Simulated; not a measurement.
Consider the following.

CoZr4S8:
```cif
data_CoS8Zr4
_chemical_formula_sum 'S8 Zr4 Co1'
_space_group_name_H-M_alt 'P 1'
_space_group_IT_number 1
_cell_length_a 7.11374
_cell_length_b 7.11374
_cell_length_c 5.68789
_cell_angle_alpha 90.000
_cell_angle_beta 90.000
_cell_angle_gamma 120.000
loop_
_space_group_symop_operation_xyz
  'x, y, z'
loop_
_atom_site_label
_atom_site_type_symbol
_atom_site_fract_x
_atom_site_fract_y
_atom_site_fract_z
_atom_site_occupancy
S1 S 0.32995 0.16498 0.72810 1
S2 S 0.33333 0.66667 0.73938 1
S3 S 0.83502 0.16498 0.72810 1
S4 S 0.83502 0.67005 0.72810 1
Zr1 Zr 0.00000 0.00000 0.00000 1
Zr2 Zr 0.00000 0.50000 0.00000 1
Zr3 Zr 0.50000 0.00000 0.00000 1
Zr4 Zr 0.50000 0.50000 0.00000 1
S5 S 0.16498 0.32995 0.27190 1
S6 S 0.16498 0.83502 0.27190 1
S7 S 0.66667 0.33333 0.26062 1
S8 S 0.67005 0.83502 0.27190 1
Co1 Co 0.00000 0.00000 0.50000 1
```
The run is spin-polarised; directions of the spins, atom by atom: 0 0 0 0 0 0 0 0 0 0 0 0 ↑.

This is the PBE+D3(BJ)-relaxed structure.

Q: All from the unnamed program at the PBE+D3(BJ) level (PAW), unless another level is named. Give the electronic character.

A: metallic (no gap).

Q: And the density of states at the Fermi level?

A: 0.27 states/eV per atom (mean over ±0.08 eV).

Q: Next, the formation energy from the elements (no fitted shifts)?

A: -1.47 eV/atom.

Space group P-3m1. The cell is a constructed one: a structure type filled with these elements; neither database checked (COD, Materials Project) lists it. Whether it is the stable phase at ambient conditions was not checked. Symmetry was held in the PBE+D3(BJ) relaxation; whether a distortion lowers the energy is not shown. Spin order of the final state: ferromagnetic, the only order run, not a proven ground state. No Hubbard U is applied. The compound may be a true metal, but semilocal functionals without U, or a wrong spin order, can also close a gap. The references are the lowest solids computed at this level, not always the standard phases. Spin–orbit coupling is left out wherever it is not named.

Potentials: the later of the program's two PAW sets.
